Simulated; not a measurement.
Mg-25 NMR of the central transition in CaMg₆ZnO₈

Cell: a Materials Project structure (computed, not necessarily an observed phase) whose atoms were relaxed with PBE, the cell held.

Space group P4/mmm (No. 123); a = 4.3925, c = 8.6304 Å.

| site | Wyckoff | site symmetry | x | y | z |
| --- | --- | --- | --- | --- | --- |
| Ca | 1a | 4/mmm | 0.0000 | 0.0000 | 0.0000 |
| Mg2 | 1c | 4/mmm | 0.5000 | 0.5000 | 0.0000 |
| Mg3 | 1d | 4/mmm | 0.5000 | 0.5000 | 0.5000 |
| Mg4 | 4i | 2mm. | 0.0000 | 0.5000 | 0.2575 |
| Zn | 1b | 4/mmm | 0.0000 | 0.0000 | 0.5000 |
| O9 | 2g | 4mm | 0.0000 | 0.0000 | 0.2630 |
| O11 | 2h | 4mm | 0.5000 | 0.5000 | 0.2512 |
| O13 | 2f | mmm. | 0.0000 | 0.5000 | 0.0000 |
| O14 | 2e | mmm. | 0.0000 | 0.5000 | 0.5000 |

One atom of each set is listed.

The numbers come from a DFT calculation (r2SCAN, plane waves and PAW, scalar-relativistic, 500 eV cutoff, Γ-centred 5×5×3 k-points, Fermi–Dirac smearing 0.02 eV).

Mg-25 has I = 5/2 and Q = 199.4 mb (Pyykkö 2018); at 18.8 T its Larmor frequency is ν₀ = 49.0 MHz. Only the quadrupole interaction is simulated: positions count from each site's isotropic chemical shift, and J coupling is left out, as are shift anisotropy and dipolar coupling, which fast spinning averages.

Problem. Simulate the second-order pattern (fast magic-angle spinning, Gaussian broadening 0.09 kHz) of site Mg4 (6 O at 2.09–2.22 Å).

Solution. The calculation gives C_Q = -2.45 MHz and η = 0.11, so ν_Q = 0.368 MHz and the centre of gravity lies at -15.1 ppm (-0.739 kHz).

```tsv
offset (kHz)	height
-1.929	0
-1.882	1
-1.835	4
-1.788	6
-1.741	6
-1.694	7
-1.648	7
-1.601	7
-1.554	7
-1.507	7
-1.460	7
-1.413	8
-1.367	8
-1.320	8
-1.273	11
-1.226	26
-1.179	53
-1.132	78
-1.085	82
-1.039	68
-0.992	58
-0.945	52
-0.898	49
-0.851	48
-0.804	47
-0.757	47
-0.711	47
-0.664	48
-0.617	49
-0.570	51
-0.523	54
-0.476	59
-0.429	68
-0.383	83
-0.336	100
-0.289	93
-0.242	65
-0.195	28
-0.148	5
-0.101	0
```

At Mg4 V_zz points along its shortest bond, to O (within 1°).

At this cell the r2SCAN pressure is -5 GPa, so with r2SCAN the cell would shrink if it were relaxed. The entry's cell may itself be off.

The run took 34 s of wall time (34 s of CPU time) and 0.85 GiB at its peak, on 1 thread of Arm Neoverse V1 (aarch64; 8 cores open to the job, memory cap 2.5 GiB, no GPU), a shared host with a load of 0.4 a core.
